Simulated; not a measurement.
Property card for TlI

TlI:
```yaml
crystal:
  lattice:
    - [4.28538, 0.00000, 0.00000]
    - [0.00000, 4.28538, 0.00000]
    - [0.00000, 0.00000, 4.28538]
  atoms:
    - { symbol: Tl, position: [0.00000, 0.00000, 0.00000] }
    - { symbol: I, position: [0.50000, 0.50000, 0.50000] }
```

Space group Pm-3m (No. 221), CsCl type; conventional cell a = b = c = 4.2854 Å, α = β = γ = 90.00°.

Method: plane-wave PAW PBE. Structure relaxed to zero pressure with the same functional. Other levels are named where they apply.

**Cell and energy**

```yaml
volume_per_atom: 39.35 Å³
density: 6.99 g/cm³
Formation energy from the elements (no fitted shifts): -0.63 eV/atom
```

**Electronic structure**

```yaml
band_gap: 1.82 eV (indirect)
valence_band_maximum: on the Γ–R line, 34 % of the way from Γ
conduction_band_minimum: at R
smallest_direct_gap_on_the_standard_path: 2.10 eV
hole_effective_mass: 0.27, 1.6, 1.6 mₑ (principal values)
```

**Mechanics**

```yaml
Bulk modulus (Birch–Murnaghan fit): 16.5 GPa
Pressure derivative B′: 5.2
```

The workflow started from a Materials Project entry (that database holds measured and hypothetical structures alike); the Crystallography Open Database files this formula in space group No. 221, but the cells were not matched. Its standing as an ambient phase is unchecked. Symmetry was held in the PBE relaxation; whether a distortion lowers the energy is not shown. The references are the lowest solids computed at this level, not always the standard phases. Scalar-relativistic: spin–orbit coupling is off unless named, which matters more the heavier the elements.

Potentials: the later of the program's two PAW sets.
